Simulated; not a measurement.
Input file:

```yaml
crystal:
  lattice:
    - [3.2885078636, 0.0, 0.0]
    - [0.0, 3.2885078636, 0.0]
    - [0.0, 0.0, 10.5554608087]
  atoms:
    - { symbol: In, position: [0.0, 0.0, 0.498677] }
    - { symbol: In, position: [0.5, 0.5, 0.747195] }
    - { symbol: Ge, position: [0.5, 0.5, 0.252408] }
    - { symbol: Pb, position: [0.0, 0.0, 0.00172] }
basis:
  ecutwfc: 420
kpoints:
  mp_grid: { grid: [12, 12, 4] }
hamiltonian:
  xc: pbesol
scf:
  occupations: { method: gaussian, width: 0.1 }
output:
  forces: true
  stress: true
  eigenvalues: true
```

Run as
```bash
dft run input.yaml --threads 1 --pin off --max-ram 1331MiB --backend cpu --events-out ev --progress --plain --runs-dir out
```

All numbers below come from an electronic-structure code, DFT PBEsol, scalar-relativistic, plane waves, PAW.

Part of what the program printed, abridged:

```
Pseudopotentials: kind: paw
Pseudopotential: In, paw, valence charge 13, recommended cutoff 420 eV (normal)
Pseudopotential: Ge, paw, valence charge 14, recommended cutoff 420 eV (normal)
Pseudopotential: Pb, paw, valence charge 14, recommended cutoff 420 eV (normal)
Functional definition: PBEsol
Crystal: 4 atoms, lattice volume = 114.150 Å³
Basis set: ecut = 420 eV, 2283 PW (Γ), exchange–correlation on 48×48×144 points (8 copies of the dense FFT grid, shifted against one another)
Bands: 33, of which v1, the nominal top of the filled ones, is band 27 counted from 1 (26 counted from 0)
Symmetry: 8 space group operations
Space group: P4mm (ITA 99), of the structure as read, at distance tolerance 4.9e-5 Å
k-points: 84 of 576 (time reversal used)
Initial density: superposition of atomic densities (neutral atoms: chi_scale 0, normalization atom), corrected by the library's trained network
Initial wavefunctions: pseudopotential atomic-orbital guess
Functional: x = pbesol(κ = 0.804, μ = 0.12345679), c = pbesol(β = 0.046)
SCF iter   1: F=—  HF=-27058.474309 eV  |F-HF|=—  |Δ(HF+E_count)|=         —  Δρ=2.74e-3  dr2=4.35e-2  ethr=1.77e-3  ⟨swp⟩=8.3  Hψ=12636  notcnv=0  defer=2
SCF iter   2: F=—  HF=-27058.467390 eV  |F-HF|=—  |Δ(HF+E_count)|=   6.92e-3  Δρ=1.49e-3  dr2=1.88e-2  ethr=8.05e-5  ⟨swp⟩=1.0  Hψ=3444  notcnv=0  defer=4
SCF iter   3: F=—  HF=-27058.465512 eV  |F-HF|=—  |Δ(HF+E_count)|=   1.88e-3  Δρ=6.52e-4  dr2=1.65e-3  ethr=3.49e-5  ⟨swp⟩=2.5  Hψ=4814  notcnv=0  defer=5
SCF iter   4: F=—  HF=-27058.465201 eV  |F-HF|=—  |Δ(HF+E_count)|=   3.11e-4  Δρ=2.86e-4  dr2=3.15e-4  ethr=3.05e-6  ⟨swp⟩=2.0  Hψ=3936  notcnv=0  defer=5
SCF iter   5: F=—  HF=-27058.465160 eV  |F-HF|=—  |Δ(HF+E_count)|=   4.08e-5  Δρ=1.16e-4  dr2=3.44e-5  ethr=5.83e-7  ⟨swp⟩=2.6  Hψ=4964  notcnv=0  defer=5
SCF iter   6: F=—  HF=-27058.465165 eV  |F-HF|=—  |Δ(HF+E_count)|=   4.63e-6  Δρ=6.36e-5  dr2=4.92e-6  ethr=6.38e-8  ⟨swp⟩=2.0  Hψ=4175  notcnv=0  defer=5
SCF iter   7: F=—  HF=-27058.465163 eV  |F-HF|=—  |Δ(HF+E_count)|=   1.55e-6  Δρ=1.12e-5  dr2=2.25e-7  ethr=9.11e-9  ⟨swp⟩=2.0  Hψ=4522  notcnv=0  defer=5
SCF iter   8: F=-27058.465163 eV  HF=-27058.465163 eV  |F-HF|=1.28e-8  |Δ(HF+E_count)|=   1.08e-8  Δρ=3.18e-6  dr2=1.87e-8  ethr=1.85e-10  ⟨swp⟩=8.6  Hψ=11969  notcnv=0
SCF 1 converged in 8 iterations: F = -27058.465163 eV  dr2 = 1.87e-8
SCF converged after 8 iterations
Free energy (F): -27058.465163 eV
Harris-Foulkes:  -27058.465163 eV  (|F-HF|=1.28e-8)
Internal energy: -27058.453825 eV  (E = F + TS)
E sigma→0 (E₀):  -27058.459494 eV
Entropy (-TS):   -0.011339 eV (-2.835 meV/atom)
Fermi energy:    8.816592 eV
--- Per-component energies (eV) ---
  E_band       = -287.398876
  E_kinetic    = 876.886224
  E_local      = -5706.096952  (includes V_loc(G=0)·N_el)
  E_nonlocal   = 1501.565224
  E_hartree    = 2335.343644
  E_xc         = -719.320864
  E_vxc        = -394.410571  (∫ρ·V_xc dr)
  E_paw        = -20392.143171  (= ΣΔE_a)
  E_vpaw       = -1236.027060  (= ΣTr[D̂ρ^β])
  E_aug_tail   = 0.000466  (compensation charges beyond the density's cutoff)
  E_ewald      = -4956.140255
  E_core_change = 1.451858  (= ΣΔE_core)
  E_smearing   = -0.011339  (= −TS)
--- Forces (eV/Å), atoms counted from 1 ---
  atom   1  In     0.00000000     0.00000000    -0.36106411
  atom   2  In     0.00000000     0.00000000    -0.06001433
  atom   3  Ge     0.00000000     0.00000000    -0.00741883
  atom   4  Pb     0.00000000     0.00000000     0.42856311
--- Stress (GPa, compression-positive) ---
       -4.346681       0.000000       0.000000
        0.000000      -4.346681       0.000000
        0.000000       0.000000      -5.341157
  P = ⅓ Tr σ = -4.6782 GPa (-46.782 kbar)
--- Band table (eV; the first three rows and the last of 84) ---
  k-point 0: bands = ["-15.9071", "-15.9012", "-15.8837", "-15.8837", "-15.8691", "-8.3815", "-8.1712", "-7.9531", "-7.9531", "-7.8829", "-5.8298", "-5.7490", "-5.6914", "-5.5858", "-5.5287", "-5.5287", "-5.4252", "-5.3944", "-5.3944", "-5.3611", "-2.0961", "-0.3273", "0.7434", "3.8549", "5.6570", "11.2321", "11.5075", "12.1735", "12.1735", "14.0106", "14.0106", "14.9143", "14.9143"]
  k-point 1: bands = ["-15.9071", "-15.9011", "-15.8837", "-15.8837", "-15.8691", "-8.3815", "-8.1712", "-7.9531", "-7.9531", "-7.8829", "-5.8298", "-5.7490", "-5.6915", "-5.5856", "-5.5287", "-5.5287", "-5.4252", "-5.3944", "-5.3944", "-5.3611", "-2.0847", "-0.4569", "1.0321", "3.2972", "6.4516", "9.5815", "12.1950", "12.1950", "13.1645", "13.8211", "13.8211", "15.2380", "15.2380"]
  k-point 2: bands = ["-15.9071", "-15.9011", "-15.8837", "-15.8837", "-15.8691", "-8.3815", "-8.1712", "-7.9531", "-7.9531", "-7.8829", "-5.8298", "-5.7490", "-5.6916", "-5.5854", "-5.5287", "-5.5287", "-5.4252", "-5.3944", "-5.3944", "-5.3611", "-2.0729", "-0.5583", "1.3690", "2.7977", "7.8647", "7.9565", "12.2181", "12.2181", "13.6817", "13.6817", "14.4599", "15.3679", "15.5696"]
  k-point 83: bands = ["-15.8941", "-15.8941", "-15.8914", "-15.8818", "-15.8528", "-8.2089", "-8.1002", "-8.1002", "-7.9183", "-7.7206", "-5.7094", "-5.6866", "-5.6866", "-5.6629", "-5.4799", "-5.4799", "-5.4496", "-5.3862", "-5.2921", "-5.2388", "2.9828", "2.9918", "6.6239", "6.6239", "7.3154", "7.3966", "7.3966", "7.4479", "9.4160", "9.4160", "9.8943", "10.4248", "10.4248"]
```

The run converged.

Spin–orbit coupling is left out, which can shift energies with elements as heavy as these.

Cost: the PBEsol single point behind this (4 atoms in its input) took 35 s (wall time) on one thread (processor not recorded). The program was a development build.
